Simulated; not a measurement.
YNi$_{2}$ (cubic Laves (MgCu2 type), Fd-3m) under volume change, the unnamed program at the PBE level (PAW), scaled uniformly.

```csv
V (Å³/atom),E − E(relaxed) (meV/atom),P (GPa)
14.074,54.8,13.72
14.538,23.0,8.39
15.002,5.4,3.86
15.466,0.0,0.01
15.930,4.8,-3.27
16.394,18.4,-6.05
16.858,39.5,-8.41
```

Q: What does a third-order Birch–Murnaghan fit give for V₀, B₀ and B′?

A: V₀ = 15.47 Å³/atom, B₀ = 118 GPa, B′ = 4.4.

The workflow started from an entry of the Crystallography Open Database (COD). Its standing as an ambient phase is unchecked. The cell was relaxed with PBE under the symmetry of its start; its stability against distortions is not shown here. The workflow began spin-polarised and lost its moments.

Potentials: the later of the program's two PAW sets.
